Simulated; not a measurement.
Input:

SiS₂ (space group I-42d)

```yaml
crystal:
  lattice:
    - [-2.75119, 2.75119, 4.30181]
    - [2.75119, -2.75119, 4.30181]
    - [2.75119, 2.75119, -4.30181]
  atoms:
    - { symbol: Si, position: [0.75000, 0.25000, 0.50000] }
    - { symbol: Si, position: [0.00000, 0.00000, 0.00000] }
    - { symbol: S, position: [0.10019, 0.12500, 0.47519] }
    - { symbol: S, position: [0.87500, 0.35019, 0.97519] }
    - { symbol: S, position: [0.64981, 0.62500, 0.52481] }
    - { symbol: S, position: [0.37500, 0.89981, 0.02481] }
```

In each cell atom 3 (S, nearest neighbour Si at 2.141 Å; its periodic images, 5.5 Å or more away, move with it) moves by s·(0.707, 0.707, 0.000) (along Cartesian [110]), the rest being held.

Computed with PBEsol (plane waves to 420 eV, PAW, scalar-relativistic). k mesh 7×7×7 (Γ-centred), Fermi-Dirac smearing 0.05 eV. The energy includes the smearing's −TS. SiS2 was relaxed with its symmetry unable to fall. This is one of several known forms of SiS2; the measured ambient cells at hand have space group No. 72. ΔE is measured from the undisplaced structure.

The scan covers s from -0.640 to 0.640 Å in 11 points.

Q: Is the energy the same for displacements of ±0.640 Å, and if not, which side lies higher?

A: Not even: the negative side lies higher at ±0.640 Å. With its periodic images moving along, the atom's site symmetry in this cell is 2.

Q: What force acts on the atom along the line at s = -0.640 Å?

A: 19.2 eV/Å.

Q: What is the energy change at s = 0.640 Å?

A: 1467 meV/cell.

Q: What is the force constant k = d²E/ds² of this move at s = 0?

A: 11.7 eV/Å².

(A displaced cell: forces are minus the slopes of the energy, force constants its curvatures, and phonons follow from these.)
